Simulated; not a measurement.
CmF₃ (ReO3-type structure)

The computed numbers are results of PBEsol, scalar-relativistic (collinear spin) in a plane-wave PAW code at 420 eV, Γ-centred 8×8×8 mesh, 0.05 eV Gaussian smearing; PAW files: the program's generated set soft_2.

```
CELL_PARAMETERS angstrom
4.53401 0.00000 0.00000
0.00000 4.53401 0.00000
0.00000 0.00000 4.53401
ATOMIC_POSITIONS crystal
Cm 0.00000 0.00000 0.00000
F 0.50000 0.00000 0.00000
F 0.00000 0.00000 0.50000
F 0.00000 0.50000 0.00000
```

The start was a prototype's sites filled with these elements, not a measured cell. The ideal cubic cell shuts out tilts of the octahedra, which such structures often take.

Magnetic state: ferromagnetic, site spin moments Cm 6.29 μB.

The cell is relaxed to zero pressure at this level.

Path: Γ–X–M–Γ–R–X | R–M, with Γ = (0.000, 0.000, 0.000), X = (0.000, 0.500, 0.000), M = (0.500, 0.500, 0.000), R = (0.500, 0.500, 0.500) in reciprocal vectors of the calculation's cell.

Q: Is it a metal or an insulator, and if it has a gap, where are the band edges on this path?

A: An insulator with a gap of 2.74 eV on the path, the valence band topping at Γ and the conduction band bottoming at R; the smallest direct gap is 2.83 eV.

Levels between -4 and 4 eV from the Fermi level at the path's named points:
```tsv
point	spin	below E_F (eV)	above E_F (eV)
Γ	up	-2.36 -2.02 -2.02 -2.02 -1.37 -1.37 -1.37	2.06 3.57 3.57 3.57
Γ	down		1.46 1.75 1.75 1.75 2.25 2.25 2.25 2.29
X	up	-2.37 -2.22 -2.22 -2.04 -2.02 -1.44 -1.44	3.66 3.99
X	down		1.44 1.59 1.59 1.74 1.80 2.19 2.19
M	up	-2.38 -2.38 -2.34 -2.34 -2.03 -2.03 -1.56	
M	down		1.42 1.47 1.52 1.52 1.78 1.78 2.07
R	up	-2.39 -2.39 -2.39 -2.39 -2.28 -2.28 -2.28	
R	down		1.37 1.46 1.46 1.46 1.62 1.62 1.62
```

Formal charges Cm³⁺, F⁻ leave Cm³⁺ with an open 5f⁷ shell. A part-filled shell gives a gap only if something splits it: here on each such atom exchange fills one spin channel and leaves the other empty, so the half-filled shell acts almost as a closed one, and the gap is 2.74 eV.

Within 0.6 eV of the edges the projected states are 84 % Cm 5f at the top of the valence band and 98 % Cm 5f at the bottom of the conduction band. Without a U the empty f levels lie too low, so this edge is partly the functional's doing; with a U it could pass to the Cm d band and the gap widen.

It took of the order of 40 core-seconds on a shared host.

Semilocal functionals without a U place occupied f levels too high and empty ones too low, so gaps that touch them come out too small. These numbers lack spin–orbit coupling. The run wasn't fully tested for a lower electronic state. Site moments are of spin, integrated over atomic spheres. No antiparallel order was tried.
